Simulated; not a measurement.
InAs:
Space group C2/m (No. 12); a = 6.992 Å, b = 4.096 Å, c = 4.034 Å, α = γ = 90.00°, β = 124.65°

```tsv
atom	site	symmetry	x	y	z
In	2d	2/m	0.0000	0.5000	0.5000
As	2a	2/m	0.0000	0.0000	0.0000
```
(The calculation used a cell of 2 atoms; values per cell refer to that cell.)

Relaxed with PBE.

**Question.** Decompose the optical modes at the zone centre into irreducible representations, and say which are infrared and Raman allowed.

**Answer.** Point group 2/m: Γ_opt = Au + 2Bu. Infrared: Au, Bu. Raman: none.

**Question.** Assign frequencies (DFPT, plane-wave PAW PBE).

**Answer.** Bu 106, Bu 108, Au 109 cm⁻¹.

Subscripts of B labels follow the axes of the standard setting.

The cell is a slightly distorted rock-salt structure, reached by relaxing these elements on the sites of another structure type. It is not the phase usual at ambient conditions (space group No. 216). The lower symmetry is probably a remainder of the relaxation: in ideal rock salt (Fm-3m) the three optical modes are one triply degenerate, infrared-active T1u mode, so their small splitting and order here should not be read as a property of InAs. The cell keeps a stress of up to 0.2 GPa. Symmetry was held in the PBE relaxation; of distortions, only those at the zone centre were tested. As this level gives no gap, phonon frequencies hold no LO–TO term and depend on the k-mesh and smearing (Fermi–Dirac, 0.1 eV here).

Potentials: the later of the program's two PAW sets.
